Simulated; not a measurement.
A run. Input:

Input:
```yaml
crystal:
  lattice:
    - [2.6007398854, 0.0, 0.0]
    - [-1.3003699427, 2.2523068094, 0.0]
    - [0.0, 0.0, 4.5815431524]
  atoms:
    - { symbol: Zn, position: [0.3333333333, 0.6666666667, 0.25] }
    - { symbol: Zn, position: [0.6666666667, 0.3333333333, 0.75] }
kpoints:
  mp_grid: { grid: [18, 18, 9] }
basis: { xc_grid: 2 }
hamiltonian:
  xc: lda
  pseudopotentials: { paw: { folder: ./paw }, kind: paw }
scf:
  occupations: { method: gaussian, width: 0.1 }
relax:
  f_tol: 0.002
  max_steps: 60
  cell: { stress_tol: 0.015 }
output: { eigenvalues: true }
```

Output (shortened):

```
Pseudopotential: Zn, paw, valence charge 12
Functional definition: SPW92
Crystal: 2 atoms, lattice volume = 26.837 Å³
Basis set: ecut = 420 eV, 537 PW (Γ), exchange–correlation on 36×36×64 points (8 copies of the dense FFT grid, shifted against one another)
Bands: 16, of which v1, the nominal top of the filled ones, is band 12 counted from 1 (11 counted from 0)
Symmetry: 24 space group operations
Space group: P63/mmc (ITA 194), of the structure as read, at distance tolerance 3.0e-5 Å
k-points: 185 of 2916
SCF 1 converged in 7 iterations: F = -6492.518766 eV  dr2 = 8.21e-10
relax step   1: F+E_penalty+E_count = -6492.51876603 eV  Δ(F+E_penalty+E_count) = +0.000e0 eV  max|allowed force component| = 1.758e-16 eV/Å  Δτ_max = 0.0000 Å  P = +0.024 GPa  Ω = 26.837 Å³  (7 SCF iters, dr2 threshold 1.00e-7 eV, accepted)
Crystal: 2 atoms, lattice volume = 26.874 Å³
SCF 2 converged in 4 iterations: F = -6492.519691 eV  dr2 = 2.48e-8
relax step   2: F+E_penalty+E_count = -6492.51969120 eV  Δ(F+E_penalty+E_count) = -9.252e-4 eV  max|allowed force component| = 1.480e-16 eV/Å  Δτ_max = 0.0000 Å  P = +0.004 GPa  Ω = 26.874 Å³  energy of the carried Pulay correction = -6.545e-6 eV  (4 SCF …
Crystal: 2 atoms, lattice volume = 27.202 Å³
Basis set: ecut = 420 eV, 525 PW (Γ), exchange–correlation on 36×36×64 points (8 copies of the dense FFT grid, shifted against one another)
SCF 3 converged in 5 iterations: F = -6492.529332 eV  dr2 = 3.96e-8
relax step   3: F+E_penalty+E_count = -6492.52933214 eV  Δ(F+E_penalty+E_count) = -9.641e-3 eV  max|allowed force component| = 2.776e-16 eV/Å  Δτ_max = 0.0000 Å  P = -0.014 GPa  Ω = 27.202 Å³  energy of the carried Pulay correction = -5.309e-5 eV  (5 SCF …
Crystal: 2 atoms, lattice volume = 27.505 Å³
Basis set: ecut = 420 eV, 539 PW (Γ), exchange–correlation on 36×36×64 points (8 copies of the dense FFT grid, shifted against one another)
SCF 4 converged in 5 iterations: F = -6492.518811 eV  dr2 = 6.55e-8
relax step   4: F+E_penalty+E_count = -6492.51881091 eV  Δ(F+E_penalty+E_count) = +1.052e-2 eV  max|allowed force component| = 1.619e-16 eV/Å  Δτ_max = 0.0000 Å  P = +1.087 GPa  Ω = 27.505 Å³  energy of the carried Pulay correction = -6.710e-5 eV  (5 SCF …
Crystal: 2 atoms, lattice volume = 27.506 Å³
Basis set: ecut = 420 eV, 527 PW (Γ), exchange–correlation on 36×36×64 points (8 copies of the dense FFT grid, shifted against one another)
SCF 5 converged in 7 iterations: F = -6492.532609 eV  dr2 = 2.80e-13
relax step   5: F+E_penalty+E_count = -6492.53260875 eV  Δ(F+E_penalty+E_count) = -3.277e-3 eV  max|allowed force component| = 6.476e-17 eV/Å  Δτ_max = 0.0000 Å  P = -0.507 GPa  Ω = 27.506 Å³  energy of the carried Pulay correction = -1.342e-4 eV  (7 SCF iters, accepted)
Crystal: 2 atoms, lattice volume = 27.288 Å³
SCF 6 converged in 5 iterations: F = -6492.532830 eV  dr2 = 1.15e-9
relax step   6: F+E_penalty+E_count = -6492.53282959 eV  Δ(F+E_penalty+E_count) = -2.208e-4 eV  max|allowed force component| = 1.480e-16 eV/Å  Δτ_max = 0.0000 Å  P = +0.318 GPa  Ω = 27.288 Å³  energy of the carried Pulay correction = -5.116e-5 eV  (5 SCF …
Crystal: 2 atoms, lattice volume = 27.363 Å³
SCF 7 converged in 4 iterations: F = -6492.532882 eV  dr2 = 2.45e-8
relax step   7: F+E_penalty+E_count = -6492.53288216 eV  Δ(F+E_penalty+E_count) = -5.257e-5 eV  max|allowed force component| = 3.146e-16 eV/Å  Δτ_max = 0.0000 Å  P = +0.002 GPa  Ω = 27.363 Å³  energy of the carried Pulay correction = -8.116e-5 eV  (4 SCF …
Crystal: 2 atoms, lattice volume = 27.366 Å³
SCF 8 converged in 3 iterations: F = -6492.532882 eV  dr2 = 2.41e-11
relax step   8: F+E_penalty+E_count = -6492.53288176 eV  Δ(F+E_penalty+E_count) = +3.916e-7 eV  max|allowed force component| = 1.480e-16 eV/Å  Δτ_max = 0.0000 Å  P = +0.000 GPa  Ω = 27.366 Å³  energy of the carried Pulay correction = -8.196e-5 eV  (3 SCF …
Crystal: 2 atoms, lattice volume = 27.365 Å³
SCF 9 converged in 3 iterations: F = -6492.532882 eV  dr2 = 8.33e-12
relax step   9: F+E_penalty+E_count = -6492.53288212 eV  Δ(F+E_penalty+E_count) = -3.532e-7 eV  max|allowed force component| = 7.401e-17 eV/Å  Δτ_max = 0.0000 Å  P =  0.000 GPa  Ω = 27.365 Å³  energy of the carried Pulay correction = -8.178e-5 eV  (3 SCF …
Crystal: 2 atoms, lattice volume = 27.365 Å³
Basis set: ecut = 420 eV, 527 PW (Γ), exchange–correlation on 36×36×72 points (8 copies of the dense FFT grid, shifted against one another)
SCF 10 converged in 6 iterations: F = -6492.532909 eV  dr2 = 1.50e-13
relax step  10: F+E_penalty+E_count = -6492.53290911 eV  Δ(F+E_penalty+E_count) = -2.699e-5 eV  max|allowed force component| = 7.401e-17 eV/Å  Δτ_max = 0.0000 Å  P = +0.013 GPa  Ω = 27.365 Å³  stress off target by 1.98e-2 GPa  SCF on the basis re-selected at …
Crystal: 2 atoms, lattice volume = 27.369 Å³
SCF 11 converged in 3 iterations: F = -6492.532908 eV  dr2 = 7.68e-10
relax step  11: F+E_penalty+E_count = -6492.53290789 eV  Δ(F+E_penalty+E_count) = +1.214e-6 eV  max|allowed force component| = 3.701e-17 eV/Å  Δτ_max = 0.0000 Å  P =  0.000 GPa  Ω = 27.369 Å³  energy of the carried Pulay correction = -1.435e-6 eV  (3 SCF …
Crystal: 2 atoms, lattice volume = 27.369 Å³
SCF 12 converged in 5 iterations: F = -6492.532909 eV  dr2 = 7.02e-13
relax step  12: F+E_penalty+E_count = -6492.53290858 eV  Δ(F+E_penalty+E_count) = -6.826e-7 eV  max|allowed force component| = 8.327e-17 eV/Å  Δτ_max = 0.0000 Å  P =  0.000 GPa  Ω = 27.369 Å³  stress off target by 1.99e-4 GPa  SCF on the basis re-selected at …
SCF converged after 5 iterations
Stability not checked: this state was not tested for a lower state beside it, because too few of the mixer's solves of this state at the end of the SCF gave a …
Free energy (F): -6492.532909 eV
Harris-Foulkes:  -6492.532909 eV  (|F-HF|=1.82e-12)
Internal energy: -6492.532339 eV  (E = F + TS)
E sigma→0 (E₀):  -6492.532624 eV
Entropy (-TS):   -0.000569 eV (-0.285 meV/atom)
Fermi energy:    12.289580 eV
--- Per-component energies (eV) ---
  E_band       = 117.643056
  E_kinetic    = 299.324117
  E_local      = -3393.685598  (includes V_loc(G=0)·N_el)
  E_nonlocal   = 1636.825211
  E_hartree    = 1259.538284
  E_xc         = -157.976017
  E_vxc        = -106.417681  (∫ρ·V_xc dr)
  E_paw        = -3645.817526  (= ΣΔE_a)
  E_vpaw       = -837.479158  (= ΣTr[D̂ρ^β])
  E_aug_tail   = -0.000416  (compensation charges beyond the density's cutoff)
  E_ewald      = -2493.854681
  E_core_change = 3.114287  (= ΣΔE_core)
  E_smearing   = -0.000569  (= −TS)
  E_closure    =  0.000000  (closes the sum)
  Σ components = -6492.532909   (vs F -6492.532909, Δ=0.00e0)
--- Forces (eV/Å), atoms counted from 1 ---
  atom   1  Zn     0.00000000     0.00000000     0.00000000
  atom   2  Zn     0.00000000     0.00000000     0.00000000
  max |Σ_I F_I| component: 7.40e-17 eV/Å
--- Stress (GPa, compression-positive) ---
       -0.000199       0.000000       0.000000
        0.000000      -0.000199       0.000000
        0.000000       0.000000       0.000149
  P = ⅓ Tr σ = -0.0001 GPa (-0.001 kbar)
--- Band table (eV; the first three rows and the last of 185) ---
  k-point 0: bands = ["0.9302", "3.0010", "3.8926", "4.2095", "4.2095", "4.2638", "4.2638", "4.7214", "4.7214", "4.9450", "4.9450", "7.9634", "8.9286", "25.6934", "29.7052", "31.4560"]
  k-point 1: bands = ["1.0075", "2.9859", "3.8948", "4.2090", "4.2090", "4.2604", "4.2604", "4.7303", "4.7303", "4.9400", "4.9400", "6.9927", "10.0731", "24.4032", "31.0469", "31.5344"]
  k-point 2: bands = ["1.2349", "2.9276", "3.9068", "4.2086", "4.2086", "4.2514", "4.2514", "4.7550", "4.7550", "4.9251", "4.9251", "5.8558", "11.7426", "22.1859", "31.7648", "31.7648"]
  k-point 184: bands = ["3.9131", "3.9131", "3.9846", "4.0359", "4.2131", "4.2131", "4.4254", "4.4697", "4.9156", "4.9156", "13.2730", "13.2730", "13.8655", "14.5763", "15.0032", "15.0032"]
--- Relaxed structure (10 steps of the walk, 9 accepted, 2 SCFs on fresh bases) ---
  F+E_penalty+E_count = -6492.53290858 eV   max|allowed force component| = 8.327e-17 eV/Å   (the final SCF, on the basis selected at the relaxed cell)
  cell:  # Å, volume = 27.3693 Å³
    - [2.5494480499294485, 0.0, 0.0]
    - [-1.2747240249647243, 2.2078867768676003, 0.0]
    - [0.0, 0.0, 4.862288982004399]
  atoms:
    - { symbol: Zn, position: [0.33333333333333337, 0.6666666666666667, 0.25] }
    - { symbol: Zn, position: [0.6666666666666667, 0.33333333333333337, 0.75] }
```

Cost: around 50 core-seconds (rough) on shared cores.

Space group P6_3/mmc (hcp (Mg type)). The cell was relaxed with LDA under the symmetry of its start.

Potentials: the earlier of the program's two PAW sets. The files were generated under PBE; for other functionals the program regenerates the frozen cores, and for LDA and PBEsol the local potential too.

The program is a plane-wave DFT code.
